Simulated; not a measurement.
Ga2Cu:
```yaml
crystal:
  lattice:
    - [2.85634, 0.00000, 0.00000]
    - [0.00000, 2.85634, 0.00000]
    - [0.00000, 0.00000, 5.85362]
  atoms:
    - { symbol: Ga, position: [0.50000, 0.50000, 0.28381] }
    - { symbol: Ga, position: [0.50000, 0.50000, 0.71619] }
    - { symbol: Cu, position: [0.00000, 0.00000, 0.00000] }
```

Relaxed with PBE. Special points in fractions of this cell's reciprocal vectors: Γ (0.000, 0.000, 0.000); X (0.000, 0.500, 0.000); M (0.500, 0.500, 0.000); Z (0.000, 0.000, 0.500); R (0.000, 0.500, 0.500); A (0.500, 0.500, 0.500).

Task: List the band energies nearest the Fermi level at these points for PBE in a plane-wave PAW code.

Result: In eV from the Fermi level; about four levels below and three above (degenerate sets whole), none deeper than 8.9 eV; points with the same levels are listed once.

```csv
k,below,above
Γ,-3.29 -3.29 -3.19 -2.97,6.10 6.42 6.42
X,-2.35 -2.24 -2.15 -0.86,2.03 10.20 10.28
M,-2.63 -2.05 -2.05 -1.80,1.18 2.26 2.53 2.53
Z,-3.30 -3.30 -2.97 -1.27,0.88 7.42 7.42
R,-3.38 -3.33 -3.18 -2.04,3.50 3.76 5.99 6.00
A,-2.63 -2.25 -1.11 -1.11,0.37 0.37 0.78
```

Space group P4/mmm. The workflow started from a Materials Project entry (that database holds measured and hypothetical structures alike); the Crystallography Open Database files this formula in space group No. 123, but the cells were not matched. Whether it is the stable phase at ambient conditions was not checked. Symmetry was held in the PBE relaxation; its stability against distortions is not shown here. The run is not spin-polarised. Scalar-relativistic: spin–orbit coupling is off unless named, which matters more the heavier the elements.

Potentials: the later of the program's two PAW sets.
